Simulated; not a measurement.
Input file for the program:

Input:
```yaml
crystal:
  lattice:
    - [0.0, 3.3499632434, 3.3499632434]
    - [3.3499632434, 0.0, 3.3499632434]
    - [3.3499632434, 3.3499632434, 0.0]
  atoms:
    - { symbol: K, position: [0.0, 0.0, 0.0] }
    - { symbol: Br, position: [0.5, 0.5, 0.5] }
kpoints:
  mp_grid: { grid: [7, 7, 7] }
basis: { xc_grid: 2 }
hamiltonian:
  xc: pbe
  pseudopotentials: { kind: paw }
scf:
  occupations: { method: gaussian, width: 0.01 }
relax:
  f_tol: 0.01
  max_steps: 60
  cell: { stress_tol: 0.004 }
output: { eigenvalues: true }
```

Output (shortened):

```
Pseudopotential: K, paw, valence charge 9
Pseudopotential: Br, paw, valence charge 7
Functional definition: PBE
Crystal: 2 atoms, lattice volume = 75.188 Å³
Basis set: ecut = 420 eV, 1459 PW (Γ), exchange–correlation on 64×64×64 points (8 copies of the dense FFT grid, shifted against one another)
Bands: 12, of which v1, the nominal top of the filled ones, is band 8 counted from 1 (7 counted from 0)
Symmetry: 48 space group operations
Space group: Fm-3m (ITA 225), of the structure as read, at distance tolerance 4.2e-5 Å
k-points: 20 of 343
SCF iter   1: F=—  HF=-4324.504229 eV  |F-HF|=—  |Δ(HF+E_count)|=         —  Δρ=1.78e-4  dr2=1.60e-5  ethr=1.77e-3  ⟨swp⟩=7.3  Hψ=1698  notcnv=0
preconditioner: auto → none
SCF iter   2: F=—  HF=-4324.504005 eV  |F-HF|=—  |Δ(HF+E_count)|=   2.24e-4  Δρ=1.77e-4  dr2=3.63e-5  ethr=1.00e-7  ⟨swp⟩=3.4  Hψ=819  notcnv=0
SCF iter   3: F=—  HF=-4324.504006 eV  |F-HF|=—  |Δ(HF+E_count)|=   3.86e-7  Δρ=5.99e-5  dr2=2.02e-6  ethr=1.00e-7  ⟨swp⟩=2.0  Hψ=380  notcnv=0
SCF iter   4: F=—  HF=-4324.504013 eV  |F-HF|=—  |Δ(HF+E_count)|=   7.93e-6  Δρ=3.18e-5  dr2=1.21e-6  ethr=1.26e-8  ⟨swp⟩=2.0  Hψ=380  notcnv=0
SCF iter   5: F=—  HF=-4324.504013 eV  |F-HF|=—  |Δ(HF+E_count)|=   5.49e-8  Δρ=1.15e-5  dr2=1.58e-7  ethr=7.56e-9  ⟨swp⟩=2.0  Hψ=300  notcnv=0
SCF iter   6: F=-4324.504013 eV  HF=-4324.504013 eV  |F-HF|=9.53e-9  |Δ(HF+E_count)|=   4.07e-9  Δρ=3.22e-6  dr2=1.33e-8  ethr=6.25e-10  ⟨swp⟩=5.0  Hψ=1123  notcnv=0
SCF 1 converged in 6 iterations: F = -4324.504013 eV  dr2 = 1.33e-8
relax step   1: F+E_penalty+E_count = -4324.50401347 eV  Δ(F+E_penalty+E_count) = +0.000e0 eV  max|allowed force component| = 0.0 eV/Å  Δτ_max = 0.0000 Å  P = +0.034 GPa  Ω = 75.188 Å³  (6 SCF iters, dr2 threshold 1.00e-7 eV, accepted)
Crystal: 2 atoms, lattice volume = 75.267 Å³
iter 1 solved again at ethr=6.05e-9 eV; its pass at ethr=3.10e-3 eV (dr2=9.69e-7 eV) is discarded
SCF iter   1: F=—  HF=-4324.504030 eV  |F-HF|=—  |Δ(HF+E_count)|=         —  Δρ=2.39e-5  dr2=1.13e-6  ethr=6.05e-9  ⟨swp⟩=2.8  Hψ=1805  notcnv=0
preconditioner: auto → none
SCF iter   2: F=—  HF=-4324.504024 eV  |F-HF|=—  |Δ(HF+E_count)|=   5.69e-6  Δρ=1.02e-5  dr2=8.51e-8  ethr=6.05e-9  ⟨swp⟩=2.0  Hψ=359  notcnv=0
SCF iter   3: F=—  HF=-4324.504024 eV  |F-HF|=—  |Δ(HF+E_count)|=   1.45e-9  Δρ=4.32e-6  dr2=1.44e-8  ethr=5.32e-10  ⟨swp⟩=2.5  Hψ=391  notcnv=0
SCF iter   4: F=—  HF=-4324.504024 eV  |F-HF|=—  |Δ(HF+E_count)|=   5.87e-9  Δρ=1.58e-6  dr2=2.93e-9  ethr=1.79e-11  ⟨swp⟩=4.9  Hψ=802  notcnv=0
SCF iter   5: F=-4324.504024 eV  HF=-4324.504024 eV  |F-HF|=8.55e-11  |Δ(HF+E_count)|=  6.09e-10  Δρ=3.24e-7  dr2=1.21e-10  ethr=1.79e-11  ⟨swp⟩=4.0  Hψ=780  notcnv=0
SCF 2 converged in 5 iterations: F = -4324.504024 eV  dr2 = 1.21e-10
relax step   2: F+E_penalty+E_count = -4324.50402413 eV  Δ(F+E_penalty+E_count) = -1.066e-5 eV  max|allowed force component| = 0.0 eV/Å  Δτ_max = 0.0000 Å  P = +0.020 GPa  Ω = 75.267 Å³  energy of the carried Pulay correction = -2.525e-6 eV  (5 SCF iters, dr2 …
Crystal: 2 atoms, lattice volume = 75.377 Å³
iter 1 solved again at ethr=1.02e-8 eV; its pass at ethr=3.10e-3 eV (dr2=1.63e-6 eV) is discarded
SCF iter   1: F=—  HF=-4324.504033 eV  |F-HF|=—  |Δ(HF+E_count)|=         —  Δρ=3.08e-5  dr2=1.89e-6  ethr=1.02e-8  ⟨swp⟩=2.8  Hψ=1809  notcnv=0
preconditioner: auto → none
SCF iter   2: F=—  HF=-4324.504027 eV  |F-HF|=—  |Δ(HF+E_count)|=   5.99e-6  Δρ=1.43e-5  dr2=1.68e-7  ethr=1.02e-8  ⟨swp⟩=2.0  Hψ=359  notcnv=0
SCF iter   3: F=—  HF=-4324.504027 eV  |F-HF|=—  |Δ(HF+E_count)|=   3.34e-9  Δρ=5.97e-6  dr2=2.77e-8  ethr=1.05e-9  ⟨swp⟩=2.8  Hψ=395  notcnv=0
SCF iter   4: F=-4324.504027 eV  HF=-4324.504027 eV  |F-HF|=5.33e-10  |Δ(HF+E_count)|=   1.44e-8  Δρ=7.68e-7  dr2=7.81e-10  ethr=6.05e-12  ⟨swp⟩=3.0  Hψ=1035  notcnv=0
SCF 3 converged in 4 iterations: F = -4324.504027 eV  dr2 = 7.81e-10
relax step   3: F+E_penalty+E_count = -4324.50402737 eV  Δ(F+E_penalty+E_count) = -3.236e-6 eV  max|allowed force component| = 0.0 eV/Å  Δτ_max = 0.0000 Å  P = +0.000 GPa  Ω = 75.377 Å³  energy of the carried Pulay correction = -6.034e-6 eV  (4 SCF iters, dr2 …
Crystal: 2 atoms, lattice volume = 75.377 Å³
iter 1 solved again at ethr=1.24e-6 eV; its pass at ethr=3.10e-3 eV (dr2=1.99e-4 eV) is discarded
SCF iter   1: F=—  HF=-4324.504037 eV  |F-HF|=—  |Δ(HF+E_count)|=         —  Δρ=1.98e-6  dr2=1.98e-9  ethr=1.24e-6  ⟨swp⟩=3.3  Hψ=2326  notcnv=0
preconditioner: auto → none
SCF iter   2: F=—  HF=-4324.504033 eV  |F-HF|=—  |Δ(HF+E_count)|=   3.82e-6  Δρ=1.46e-6  dr2=1.02e-9  ethr=1.24e-11  ⟨swp⟩=4.1  Hψ=645  notcnv=0
SCF iter   3: F=—  HF=-4324.504033 eV  |F-HF|=—  |Δ(HF+E_count)|=  1.81e-10  Δρ=8.16e-7  dr2=2.77e-10  ethr=6.39e-12  ⟨swp⟩=2.5  Hψ=348  notcnv=0
SCF iter   4: F=—  HF=-4324.504033 eV  |F-HF|=—  |Δ(HF+E_count)|=  2.25e-10  Δρ=4.73e-7  dr2=1.08e-10  ethr=1.73e-12  ⟨swp⟩=2.0  Hψ=393  notcnv=0
SCF iter   5: F=—  HF=-4324.504033 eV  |F-HF|=—  |Δ(HF+E_count)|=  3.64e-11  Δρ=2.13e-7  dr2=2.23e-11  ethr=6.76e-13 (applied; sched 1.00e-12)  ⟨swp⟩=2.0  Hψ=288  notcnv=0
SCF iter   6: F=—  HF=-4324.504033 eV  |F-HF|=—  |Δ(HF+E_count)|=  6.37e-12  Δρ=9.91e-8  dr2=4.39e-12  ethr=1.39e-13 (applied; sched 1.00e-12)  ⟨swp⟩=2.0  Hψ=354  notcnv=0
SCF iter   7: F=—  HF=-4324.504033 eV  |F-HF|=—  |Δ(HF+E_count)|=  2.73e-12  Δρ=3.14e-8  dr2=4.25e-13  ethr=2.74e-14 (applied; sched 1.00e-12)  ⟨swp⟩=2.0  Hψ=340  notcnv=0
SCF iter   8: F=-4324.504033 eV  HF=-4324.504033 eV  |F-HF|=0.00e0  |Δ(HF+E_count)|=  1.82e-12  Δρ=6.37e-9  dr2=1.72e-14  ethr=1.00e-12  ⟨swp⟩=4.0  Hψ=760  notcnv=0
SCF 4 converged in 8 iterations: F = -4324.504033 eV  dr2 = 1.72e-14
relax step   4: F+E_penalty+E_count = -4324.50403272 eV  Δ(F+E_penalty+E_count) = -5.348e-6 eV  max|allowed force component| = 0.0 eV/Å  Δτ_max = 0.0000 Å  P =  0.000 GPa  Ω = 75.377 Å³  stress off target by 3.16e-5 GPa  SCF on the basis re-selected at this …
basis re-selected at this cell: Δ(F+E_penalty+E_count) = -5.348e-6 eV, ΔP =  0.000 GPa vs the last step
the relaxation is at rest under the 48 symmetry operations that the run kept from its start: a minimum is not shown …
SCF converged after 8 iterations
Free energy (F): -4324.504033 eV
Harris-Foulkes:  -4324.504033 eV  (|F-HF|=0.00e0)
Internal energy: -4324.504033 eV  (E = F + TS)
E sigma→0 (E₀):  -4324.504033 eV
Fermi energy:    2.912262 eV
--- Per-component energies (eV) ---
  E_band       = -138.973170
  E_kinetic    = 387.929558
  E_local      = -858.100671  (includes V_loc(G=0)·N_el)
  E_nonlocal   = 82.769792
  E_hartree    = 279.048676
  E_xc         = -400.393161
  E_vxc        = -269.333907  (∫ρ·V_xc dr)
  E_paw        = -3028.361913  (= ΣΔE_a)
  E_vpaw       = -40.335287  (= ΣTr[D̂ρ^β])
  E_aug_tail   = -0.000004  (compensation charges beyond the density's cutoff)
  E_ewald      = -787.396309
  E_smearing   =  0.000000  (= −TS)
  E_closure    = 0.000000  (closes the sum)
  Σ components = -4324.504033   (vs F -4324.504033, Δ=0.00e0)
  [band-id]    e_kinetic+e_local+e_nonlocal+2·e_hartree+e_vxc+e_vpaw+e_augmentation_tail = -138.973168   (vs E_band -138.973170, Δ=2.67e-6)
--- Forces (eV/Å), atoms counted from 1 ---
  atom   1  K      0.00000000     0.00000000     0.00000000
  atom   2  Br     0.00000000     0.00000000     0.00000000
  max |Σ_I F_I| component: 0.0 eV/Å
--- Stress (GPa, compression-positive) ---
       -0.000032       0.000000       0.000000
        0.000000      -0.000032       0.000000
        0.000000       0.000000      -0.000032
  P = ⅓ Tr σ =  0.0000 GPa ( 0.000 kbar)
--- Band table (eV; the first three rows and the last of 20) ---
  k-point 0: bands = ["-27.1231", "-11.4798", "-10.5972", "-10.5972", "-10.5972", "0.7568", "0.7568", "0.7568", "5.0677", "8.3462", "8.3462", "8.3462"]
  k-point 1: bands = ["-27.1223", "-11.5170", "-10.5981", "-10.5981", "-10.5487", "0.4978", "0.6974", "0.6974", "5.5440", "8.2198", "8.5743", "8.5743"]
  k-point 2: bands = ["-27.1205", "-11.5895", "-10.6002", "-10.6002", "-10.4507", "0.0253", "0.5702", "0.5702", "6.5245", "8.2414", "9.1988", "9.1988"]
  k-point 19: bands = ["-27.1176", "-11.4983", "-10.6518", "-10.6324", "-10.5033", "0.1342", "0.1725", "0.3732", "7.7664", "8.4539", "8.8914", "9.6079"]
--- Relaxed structure (3 steps of the walk, 3 accepted, 1 SCFs on fresh bases) ---
  F+E_penalty+E_count = -4324.50403272 eV   max|allowed force component| = 0.0 eV/Å   (the final SCF, on the basis selected at the relaxed cell)
  cell:  # Å, volume = 75.3770 Å³
    - [0.0, 3.3527631004999616, 3.3527631004999616]
    - [3.3527631004999616, 0.0, 3.3527631004999616]
    - [3.3527631004999616, 3.3527631004999616, 0.0]
  atoms:
    - { symbol: K, position: [0.0, 0.0, 0.0] }
    - { symbol: Br, position: [0.5, 0.5, 0.5] }
```

Cost: about 5 core-seconds (a rough figure) on shared cores.

The cell was relaxed with PBE under the symmetry of its start. Spin–orbit coupling is left out wherever it is not named.

Potentials: the later of the program's two PAW sets.

The program is a plane-wave DFT code.
